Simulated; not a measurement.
Ti2N:
Space group P4₂/mnm (No. 136); a = 4.8614 Å, b = 4.8614 Å, c = 2.9795 Å, α = 90.00°, β = 90.00°, γ = 90.00°

| atom | site | symmetry | x | y | z |
|---|---|---|---|---|---|
| Ti | 4f | m.2m | 0.2971 | 0.2971 | 0.0000 |
| N | 2a | m.mm | 0.0000 | 0.0000 | 0.0000 |

Relaxed with LDA.

**Question.** Which orbitals make up the states near the Fermi level in DFT-LDA with PAW potentials?

**Answer.** Within 0.5 eV of the Fermi level: Ti 3d 89 %. Projections are on Löwdin-orthogonalised atomic valence shells; empty p or d shells of many metals are not among them.

**Question.** Tabulate the density of states.

**Answer.** States/eV per cell of 6 atoms, in 0.25 eV bins, energy from the Fermi level.

```
E (eV)  total  Ti 3d  N 2p  Ti 4s
------  -----  -----  ----  -----
-7.85    0.00   0.00  0.00   0.00
-7.60    0.00   0.00  0.00   0.00
-7.35    0.00   0.00  0.00   0.00
-7.10    0.00   0.00  0.00   0.00
-6.85    0.00   0.00  0.00   0.00
-6.60    1.59   0.45  0.88   0.18
-6.35    3.17   0.90  1.74   0.35
-6.10    5.13   1.31  2.87   0.67
-5.85    5.06   1.16  2.92   0.68
-5.60    2.91   0.75  1.70   0.30
-5.35    3.61   0.99  2.21   0.25
-5.10    5.87   1.58  3.79   0.29
-4.85    7.90   2.14  5.34   0.16
-4.60    5.29   1.36  3.67   0.06
-4.35    3.55   0.76  2.58   0.04
-4.10    3.18   0.57  2.43   0.02
-3.85    0.53   0.10  0.40   0.00
-3.60    0.24   0.06  0.15   0.02
-3.35    0.21   0.09  0.05   0.05
-3.10    0.28   0.15  0.02   0.09
-2.85    0.40   0.22  0.03   0.13
-2.60    0.55   0.32  0.03   0.17
-2.35    0.76   0.45  0.04   0.22
-2.10    1.11   0.69  0.06   0.31
-1.85    1.85   1.31  0.07   0.38
-1.60    6.62   5.62  0.16   0.63
-1.35    5.37   4.61  0.13   0.42
-1.10    8.17   6.74  0.15   0.71
-0.85    4.27   3.51  0.12   0.34
-0.60    4.21   3.59  0.12   0.23
-0.35    3.75   3.27  0.11   0.16
-0.10    2.81   2.54  0.10   0.10
0.15     2.68   2.41  0.12   0.10
0.40     2.78   2.52  0.11   0.09
0.65     3.95   3.61  0.14   0.11
0.90     5.39   4.97  0.20   0.10
1.15     4.99   4.56  0.24   0.07
1.40     4.26   3.87  0.22   0.08
1.65     5.16   4.79  0.19   0.09
1.90     6.29   5.90  0.18   0.10
2.15     5.94   5.58  0.19   0.07
2.40     8.36   7.81  0.30   0.08
2.65     7.65   7.17  0.30   0.07
2.90     6.48   6.12  0.20   0.07
3.15     7.28   6.92  0.18   0.09
3.40     5.24   4.94  0.16   0.06
3.65     5.23   4.50  0.40   0.13
```

Space group P4_2/mnm (anti-rutile). The workflow started from a Materials Project entry (that database holds measured and hypothetical structures alike); the Crystallography Open Database files this formula in space group No. 136, but the cells were not matched. Whether it is the stable phase at ambient conditions was not checked. The LDA relaxation kept the symmetry of its start; of distortions, only those at the zone centre were tested. The run is not spin-polarised.

Potentials: the later of the program's two PAW sets.
